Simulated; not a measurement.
Total density of states per atom from r²SCAN+D4 (plane waves, PAW), in 0.25 eV bins, energy from the Fermi level:

(E (eV), states/eV/atom): (-7.15, 0.00); (-6.90, 0.11); (-6.65, 0.16); (-6.40, 1.12); (-6.15, 2.14); (-5.90, 3.24); (-5.65, 3.37); (-5.40, 1.27); (-5.15, 3.94); (-4.90, 2.27); (-4.65, 2.61); (-4.40, 3.80); (-4.15, 2.55); (-3.90, 3.87); (-3.65, 5.02); (-3.40, 3.11); (-3.15, 2.07); (-2.90, 0.66); (-2.65, 0.12); (-2.40, 0.16); (-2.15, 0.24); (-1.90, 0.26); (-1.65, 0.27); (-1.40, 0.27); (-1.15, 0.27); (-0.90, 0.27); (-0.65, 0.27); (-0.40, 0.26); (-0.15, 0.26); (0.10, 0.26); (0.35, 0.28); (0.60, 0.33); (0.85, 0.36); (1.10, 0.36); (1.35, 0.33); (1.60, 0.33); (1.85, 0.33); (2.10, 0.48); (2.35, 0.37); (2.60, 0.32); (2.85, 0.29); (3.10, 0.27); (3.35, 0.25); (3.60, 0.24); (3.85, 0.22); (4.10, 0.22); (4.35, 0.31)

Task: Which of these materials gives this?
(A) Ag, close-packed double layer
(B) Cu, close-packed double layer
(C) Pt, buckled honeycomb layer
(D) Co, close-packed double layer

Result: A, Ag, close-packed double layer

Space group P-3m1 (two close-packed planes of atoms). The layer was typed in or built on a layer type; whether it exists free-standing was not checked. The cell was relaxed with r²SCAN+D4 under the symmetry of its start; whether a distortion lowers the energy is not shown. No spin polarisation was allowed. The pairwise dispersion correction was not fitted to metals. Scalar-relativistic: spin–orbit coupling is off unless named, which matters more the heavier the elements.

Potentials: the later of the program's two PAW sets.
